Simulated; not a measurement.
**CmSb, relaxed from a CuPt-type start to space group Fm-3m (read at 0.02 Å)**

Level of theory: DFT, PBE, scalar-relativistic, collinear spin; plane waves to 420 eV with PAW datasets, 10×10×10 k-mesh, Gaussian smearing of 0.05 eV. The datasets are the program's generated set soft_2.

```
Cm Sb
1.0
     2.23097    1.28805    3.65321
    -2.23097    1.28805    3.65321
     0.00000   -2.57610    3.65321
Cm Sb
1 1
Direct
  0.50000 0.50000 0.50000
  0.00000 0.00000 0.00000
```

This is a trial structure: such lanthanide and actinide compounds mostly take the rock-salt structure.

Magnetic state: ferromagnetic, site spin moments Cm 6.79; Sb -0.07 μB.

Cell and atoms are those of this level's equilibrium.

Path: Γ–T–H2 | H0–L–Γ–S0 | S2–F–Γ, with Γ = (0.000, 0.000, 0.000), T = (0.500, 0.500, 0.500), H2 = (0.750, 0.250, 0.500), H0 = (0.500, -0.250, 0.250), L = (0.500, 0.000, 0.000), S0 = (0.375, -0.375, 0.000), S2 = (0.625, 0.000, 0.375), F = (0.500, 0.000, 0.500) in reciprocal vectors of the calculation's cell.

Task: Is it a metal or an insulator, and if it has a gap, where are the band edges on this path?

Result: A metal: bands cross the Fermi level.

Bands as a text map, energy in eV from the Fermi level (dashes), each leg drawn with the same width, + spin up, o spin down, # both:
```
  5.57 |   ++     #o ooooooo#     +#      #+o+ ##++         +  
  5.14 |   o++   o  oooooo +     o  o       + +oooo#######     
  4.71 |  o   o o +#++   ++++o  o+ +#    o+  oooooo       o    
  4.29 |  ++  +oo#o # +++o#oooooo    o   #  ooo##+ oo      o o 
  3.86 | oo   o #o   #++++   ## #o  ++     ooo+++##++####+#  + 
  3.43 |o+   oo+  o##ooooo##o  + oo  oooo+oo+++++++#     oooo o
  3.00 |+o+ oo+++++oo#ooo#oo+++++ oo  #+#oo+#o+  ++ ##  o++#oo+
  2.57 |o ooo++  +++++++++++++   + oo+ ooo+#++     +  ##++  +oo
  2.14 |o#o ++    ++ ++++  +     ++ oooo#+# ++o     ++  + ++ +o
  1.71 |#o ++       +    ++       ++  #### +   oooo   ++    +##
  1.29 |+##                         ##+++#+   +   oooooooooooo+
  0.86 |##oooooooooooooooooooooooooooo####ooooo##oooooooooooo##
  0.43 |o#oooooooooooooooooooooooooooo#o#oooooooo##oooooo oo##o
  0.00 |-+---------------------------+---+---------####ooo-+++-
 -0.43 |o +                         ++ooo           ++++++++ oo
 -0.86 | o##                        ooo o##      +++oo###ooooo 
 -1.29 |  o #                     o#+    oo#  ###ooo##      +  
 -1.71 |   + #ooo#####ooo####oooo#+ o     ++##     #        o  
 -2.14 |   o  +++++++++++++++++++  +      o  +#####ooooo   +   
 -2.57 |    +        #oo#+        +o       +   ##+++++++#o#o   
 -3.00 |++++#+++++++#++++##++++++++++++++++#++#++++++++++++++++
 -3.43 |+++++#+++++#+++++++#++++++#+++++++++##+++++++++++++++++
 -3.86 |    ++o  oo+      ++o    o+        +++                 
 -4.29 |      +oo++         +#ooo+                             
 -4.71 |       ++             +++                              
 -5.14 |                                                       
 -5.57 |                                                       
 -6.00 |                                                       
        Γ      T      HH       L       Γ       SS      F      Γ
```

Formal charges Cm³⁺, Sb³⁻ leave Cm³⁺ with an open 5f⁷ shell. The run still finds no gap: within 0.1 eV of the Fermi level the projected states are 58 % Cm 6d, 30 % Sb 5p, 10 % Cm 5f.

Without a U the 5f levels of Cm lie too near the Fermi level, so their share of the states there, and what hangs on it, is overstated. No spin–orbit coupling, a notable omission for heavy elements. The run wasn't fully tested for a lower electronic state. Site moments are of spin, integrated over atomic spheres.

The run behind this (2 atoms in its input, 2 SCF iterations) needed 51 s of wall time on 2 threads of Arm Neoverse V1. Command: `dft run input.yaml --threads 2 --pin off --max-ram 3072MiB --backend cpu --events-out ev --progress --plain --runs-dir out`. The host was shared, and the program was a development build.
